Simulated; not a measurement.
Computed with an electronic-structure code (plane waves, PAW, 600 eV cutoff): r²SCAN, scalar-relativistic, no spin polarisation, 10×10×10 k-mesh, Gaussian smearing of 0.05 eV; PAW files: the program's generated set soft_2.

A compound XTe has these computed properties.

```
Space group                                           : Fm-3m (No. 225)
Conventional cell                                     : a = 6.701 Å, b = 6.701 Å, c = 6.701 Å, α = 90.00°, β = 90.00°, γ = 90.00°
Volume                                                : 37.61 Å³/atom
Band gap                                              : zero (metallic)
Density of states at the Fermi level                  : 0.70 states/(eV·atom)
Bader charges                                         : X 1.65; Te -1.65 e
f electrons (orthogonalised atomic orbitals)          : X 0.44
Formation energy from the elements (0 K, uncorrected) : -1.76 eV/atom
Bulk modulus (Birch–Murnaghan)                        : 55 GPa
Pressure derivative B0′                               : 4.5
```

Sites: X on 4b, Te on 4a.

Problem. Which element is X?
A. Ra
B. Ac
C. Pa
D. Fr

Solution. B. X is Ac, so the compound is AcTe.

The start was a prototype's sites filled with these elements, not a measured cell.

For elements this heavy, spin–orbit coupling would shift levels and gaps; it isn't included here. The cell is a metal with an odd number of electrons, and spin polarisation wasn't tried.

Timing: 6 of the runs behind this (r2SCAN single point; inputs of 2 atoms) took 11 to 40 s of wall time each (median 12 s), on 2 threads (processor not recorded). The program was a development build.
